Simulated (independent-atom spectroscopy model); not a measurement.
X-ray reflectivity of BN / Ni / MoSe₂ / TiO₂ / SiC

Calculated: specular X-ray reflectivity by Parratt recursion with Névot-Croce roughness and Henke factors; no beam divergence or background; θ is the grazing angle of incidence, not 2θ. Photon energy 8047.8 eV; layers from the top.

```
layer  density (g/cm³)  thickness (nm)  roughness of its top (nm)
   BN             1.89            22.6                       0.45
   Ni             8.67            8.99                       0.88
MoSe₂             6.25            3.83                        0.6
 TiO₂             3.75            1.72                       0.36
  SiC             3.21       substrate                       0.57
```

(θ (°), log₁₀ R): (0.080, 0.00), (0.110, 0.00), (0.140, 0.00), (0.170, 0.00), (0.200, -0.01), (0.230, -0.02), (0.260, -0.04), (0.290, -0.04), (0.320, -0.06), (0.350, -0.14), (0.380, -0.27), (0.410, -0.38), (0.440, -0.58), (0.470, -0.97), (0.500, -1.59), (0.530, -2.13), (0.560, -2.19), (0.590, -2.04), (0.620, -2.01), (0.650, -2.20), (0.680, -2.62), (0.710, -3.15), (0.740, -3.09), (0.770, -2.78), (0.800, -2.57), (0.830, -2.54), (0.860, -2.73), (0.890, -3.03), (0.920, -3.04), (0.950, -2.91), (0.980, -3.01), (1.010, -3.48), (1.040, -4.94), (1.070, -4.35), (1.100, -4.27), (1.130, -4.92), (1.160, -3.87), (1.190, -3.46), (1.220, -3.42), (1.250, -3.68)

The reflectivity stays below one half from 0.41° on. Away from its ends the grid shows 5 minima deeper than 0.02 in log₁₀ R, and log₁₀ R is -3.7 at 1.25°. Above the critical angle this step would barely resolve the fastest fringes.
